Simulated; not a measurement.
Crystals of one space group, with the same sites and like axis ratios (Fddd), relaxed and computed with DFT-PBE with PAW potentials.

| crystal | a (Å) | V (Å³/atom) | spin order and moments (μB) | B₀ by P(V) fit (GPa) | ΔH_f (eV/atom) |
|---|---|---|---|---|---|
| CoGe2 | 4.555 | 14.37 | moments vanished | 114 | 0.22 |
| NiGe2 | 4.702 | 15.26 | moments vanished | 95.6 | 0.14 |
| Ge2Rh | 4.702 | 15.90 | not spin-polarised | 122 | -0.08 |
| Ge2Pd | 4.832 | 17.21 | not spin-polarised | 96.0 | -0.07 |
| Ge2Pt | 4.754 | 17.52 | not spin-polarised | 103 | -0.01 |

Constructed cells (a structure type filled with these elements, in neither database checked): CoGe2, Fddd (Ge on 16f, Co on 8a); NiGe2, Fddd (Ge on 16f, Ni on 8a); Ge2Rh, Fddd (Ge on 16f, Rh on 8a); Ge2Pd, Fddd (Ge on 16f, Pd on 8a); Ge2Pt, Fddd (Ge on 16f, Pt on 8a). Began spin-polarised and lost the moments: CoGe2, Fddd (Ge on 16f, Co on 8a); NiGe2, Fddd (Ge on 16f, Ni on 8a). All cells were relaxed under the symmetry of their starts (and spin orders); stability against distortions was not tested throughout. Rows with no word on spin ran without spin polarisation. Spin–orbit coupling is left out wherever it is not named.

Potentials: the later of the program's two PAW sets.

Formation energies count from the lowest solids of the elements computed at the same level, not from gases.
